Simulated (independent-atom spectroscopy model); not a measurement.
**Lu₃Ga₈Cu₃: electron backscattering and penetration**

Material: Lu₃Ga₈Cu₃, density 8.657 g/cm³ (from a DFT-relaxed cell). Monte Carlo simulation with 6000 electron tracks, free-atom Dirac elastic cross sections and the Joy-Luo stopping power; no straggling, secondaries or channelling.

Beam tilt 0° from the normal.

```
beam (keV)  backscatter coefficient  mean exit energy / beam energy  depth holding 99 % of tracks (nm)  median deposition depth (nm)  radius holding 90 % of exits (nm)
         2                     0.36                            0.71                                 36                            10                                 16
         5                     0.35                            0.72                                130                            38                                 63
         7                     0.36                            0.72                                210                            62                                100
```

Run: 0.29 s of CPU time on 1 thread of Intel(R) Xeon(R) Processor @ 2.60GHz (shared host), peak memory 0.87 GiB.
